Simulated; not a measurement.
Ag$_{2}$S (anti-fluorite, space group No. 225), DFT-PBEsol with PAW potentials, all energies at zero smearing, with the estimated change up to a 700 eV cutoff added, with one set of potentials and settings (totals compare only within such a set). Cell of 3 atoms (2 Ag, 1 S): -15929.314 eV.

```csv
element,reference phase,E (eV/atom)
Ag,"P6_3/mmc, 4 atoms in the cell",-7522.2452
S,"Fddd, 32 atoms in the cell",-884.8920
```

Formation energy per atom, worked out: (-15929.314 − 2×(-7522.2452) − 1×(-884.8920))/3 = 0.023 eV/atom (2 kJ per mol of atoms), at 0 K, without zero-point energy or fitted corrections.

Space group Fm-3m (anti-fluorite). The workflow started from a Materials Project entry (that database holds measured and hypothetical structures alike); the Crystallography Open Database copy checked does not list it. COD files the formula under space group No. 4, 14. Its standing as an ambient phase is unchecked. The PBEsol relaxation kept the symmetry of its start; whether a distortion lowers the energy is not shown. The run is not spin-polarised. The references are the lowest solids computed at this level, not always the standard phases.

Potentials: the later of the program's two PAW sets.
